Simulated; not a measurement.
KIO3:
```xyz
10
Lattice="3.0972 1.7882 5.1646 -3.0972 1.7882 5.1646 0.0000 -3.5764 5.1646" Properties=species:S:1:pos:R:3 pbc="T T T"
K      0.0000     0.0000    11.6925
K      0.0000     0.0000     3.9456
I      0.0000     0.0000     0.0575
I      0.0000     0.0000     7.8044
O     -0.3137    -1.9896     6.0904
O     -1.5662     1.2665     6.0904
O      1.8799     0.7231     6.0904
O     -1.5310    -0.5217     8.6727
O      1.2173    -1.0650     8.6727
O      0.3137     1.5867     8.6727
```

Relaxed with PBEsol. Special points in fractions of this cell's reciprocal vectors: Γ (0.000, 0.000, 0.000); T (0.500, 0.500, 0.500); H2 (0.753, 0.247, 0.500); H0 (0.500, -0.247, 0.247); L (0.500, 0.000, 0.000); S0 (0.373, -0.373, 0.000); S2 (0.627, 0.000, 0.373); F (0.500, 0.000, 0.500).

**Question.** List the band energies nearest the valence-band maximum at these points for plane-wave PAW PBEsol.

**Answer.** In eV from the valence-band maximum; about four levels below and three above (degenerate sets whole), none deeper than 8.9 eV; points with the same levels are listed once.

```csv
k,below,above
Γ,-1.13 -1.13 -0.82 0.00,2.43 2.43 3.82
T,-1.40 -1.40 -1.40 -1.40 -0.82 -0.82,4.58 4.58 4.58 4.58
H2,-1.21 -1.21 -0.84 -0.84,3.59 3.59 4.95 4.95
L,-1.13 -1.13 -0.88 -0.88,4.49 4.49 4.69 4.69
S0,-1.25 -1.11 -1.00 -0.70,3.60 3.78 4.29
F,-1.35 -1.25 -0.90 -0.57,3.03 3.73 3.94
```

Space group R3c. The workflow started from a Materials Project entry (that database holds measured and hypothetical structures alike); the Crystallography Open Database copy checked does not list it. COD files the formula under space group No. 1, 160, so this cell is another polymorph or a model. Its standing as an ambient phase is unchecked. The PBEsol relaxation kept the symmetry of its start; its stability against distortions is not shown here. Scalar-relativistic: spin–orbit coupling is off unless named, which matters more the heavier the elements.

Potentials: the later of the program's two PAW sets.
